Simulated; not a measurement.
## Settings compared: KNaS₂

input.yaml:

```yaml
crystal:
  lattice:
    - [1.802389, 3.121828, 0.0]
    - [-1.802389, 3.121828, 0.0]
    - [0.0, 0.0, 15.550026]
  atoms:
    - { symbol: S, position: [0.3333, 0.3334, 0.142] }
    - { symbol: S, position: [0.6666, 0.6667, 0.642] }
    - { symbol: S, position: [0.3333, 0.3334, 0.358] }
    - { symbol: S, position: [0.6667, 0.6667, 0.858] }
    - { symbol: K, position: [0.0, 0.0, 0.25] }
    - { symbol: K, position: [0.0, 0.0, 0.75] }
    - { symbol: Na, position: [0.0, 0.0, 0.0] }
    - { symbol: Na, position: [0.0, 0.0, 0.5] }
  symmetry: { tolerance: 0.0003 }
kpoints:
  mp_grid: { grid: [6, 6, 2], shift: [0, 0, 0] }
magnetization:
  spin_polarized: false
scf:
  occupations: { method: fermi_dirac }
hamiltonian:
  pseudopotentials: { kind: paw }
  xc: pbe
basis:
  ecutwfc: 420
output:
  forces: true
  stress: true
  eigenvalues: true
  write_density: true
  write_potential: true
  elf: true
  volumetric_format: npy
```

Launch command:

```bash
dft run input.yaml --threads 1 --pin off --max-ram 2560MiB --backend cpu --events-out ev --progress --plain --runs-dir out
```

Origin of the cell: a known structure type with other elements, at an estimated volume, so it need not be a known compound.

The smearing width isn't typed, so it takes its default of 0.1 eV.

Output of this run (shortened):

```
Warning: the atoms were moved onto the symmetric positions of the space group found under crystal.symmetry.tolerance 3.0e-4 (fractional; no operation is sought that the atoms, as they stand i […]
Pseudopotentials: kind: paw
Pseudopotential: S, paw, valence charge 6, recommended cutoff 420 eV (normal), S.paw
Pseudopotential: K, paw, valence charge 9, recommended cutoff 420 eV (normal), K.paw
Pseudopotential: Na, paw, valence charge 9, recommended cutoff 420 eV (normal), Na.paw
Functional definition: PBE
  exchange = pbe_x(kappa = kappa, mu = beta*pi^2/3)
  correlation = pbe_c(beta = beta)
Crystal: 8 atoms, lattice volume = 174.992 Å³
Basis set: ecut = 420 eV, 3375 PW (Γ), exchange–correlation on 50×50×216 points (8 copies of the dense FFT grid, shifted against one another)
Bands: 38, of which v1, the nominal top of the filled ones, is band 30 counted from 1 (29 counted from 0)
Symmetry: 24 space group operations
[… 8 lines left out …]
Initial density: superposition of atomic densities (neutral atoms: chi_scale 0, normalization atom), corrected by the library's trained network
Functional: x = pbe(κ = 0.804, μ = 0.219515), c = pbe(β = 0.066725)
SCF iter   1: F=—  HF=-9656.030090 eV  Δρ=1.93e-3  dr2=1.01e-2  defer=21
SCF iter   2: F=—  HF=-9656.028183 eV  Δρ=8.23e-4  dr2=8.85e-4  defer=25
SCF iter   3: F=—  HF=-9656.028234 eV  Δρ=4.26e-4  dr2=2.99e-4  defer=25
SCF iter   4: F=—  HF=-9656.028152 eV  Δρ=1.55e-4  dr2=5.25e-5  defer=25
SCF iter   5: F=—  HF=-9656.028201 eV  Δρ=3.85e-5  dr2=2.89e-6  defer=25
SCF iter   6: F=-9656.028201 eV  HF=-9656.028201 eV  Δρ=5.26e-6  dr2=5.93e-8
SCF 1 converged in 6 iterations: F = -9656.028201 eV  dr2 = 5.93e-8
SCF converged after 6 iterations
Free energy (F): -9656.028201 eV
Harris-Foulkes:  -9656.028201 eV  (|F-HF|=3.16e-8)
Internal energy: -9655.712553 eV  (E = F + TS)
E sigma→0 (E₀):  -9655.870377 eV
Entropy (-TS):   -0.315647 eV (-39.456 meV/atom)
Fermi energy:    4.222286 eV
--- Per-component energies (eV) ---
  E_band       = -581.195953
  E_kinetic    = 1190.500159
  E_local      = -4100.988772  (includes V_loc(G=0)·N_el)
  E_nonlocal   = 372.821638
  E_hartree    = 1449.354419
  E_xc         = -739.645616
  E_vxc        = -783.599174  (∫ρ·V_xc dr)
  E_paw        = -4492.166126  (= ΣΔE_a)
  E_vpaw       = -158.633037  (= ΣTr[D̂ρ^β])
  E_aug_tail   = -0.000085  (compensation charges beyond the density's cutoff)
  E_ewald      = -3335.588169
  E_smearing   = -0.315647  (= −TS)
  Σ components = -9656.028201   (vs F -9656.028201, Δ=0.00e0)
--- Forces (eV/Å), atoms counted from 1 ---
  atom   1  S     -0.000000    -0.000000    -3.196416
  atom   2  S     -0.000000    -0.000000    -3.196416
  atom   3  S     -0.000000     0.000000     3.196416
  atom   4  S      0.000000     0.000000     3.196416
  atom   5  K      0.000000     0.000000     0.000000
  atom   6  K      0.000000    -0.000000    -0.000000
  atom   7  Na    -0.000000    -0.000000     0.000000
  atom   8  Na    -0.000000    -0.000000    -0.000000
  max |Σ_I F_I| component: 4.44e-16 eV/Å
--- Stress (GPa, compression-positive) ---
       10.177980      -0.000000      -0.000000
        0.000000      10.177980       0.000000
       -0.000000       0.000000      14.048166
  P = ⅓ Tr σ = 11.4680 GPa (114.680 kbar)
```

The same input was run again with these changes:

1. `accuracy` default → low
2. `scf.occupations.method` fermi_dirac → methfessel_paxton; `scf.occupations.width` default → 0.05
3. `scf.algorithm` default → density_mixing; `scf.eigensolver.kind` default → davidson
4. `crystal.lattice` scaled; `scf.max_iter` default → 100

```csv
run,end,SCF iterations,P (GPa),max force component (eV/Å),gap on mesh (eV),moment (μB),ΔE(σ→0) (meV/atom)
base,converged,6,11.47,3.196,none,–,0
1,converged,6,11.47,3.196,none,–,0.00
2,converged,8,11.17,3.201,none,–,0.59
3,converged,7,11.47,3.196,none,–,0.00
4,converged,13,-0.79,0.017,–,–,–
```

Energies are compared only where functional, datasets, charge and starting cell are the same.

Not properties of the system: run 4 (a lattice typed in bohr).

Caveats of the base run: the k mesh is coarse if the cell is a metal.

Time of the base run: 3.1 s on 1 thread of Intel(R) Xeon(R) 6975P-C (Granite Rapids), on a shared host, peak memory 0.47 GiB, from the program's own first density.
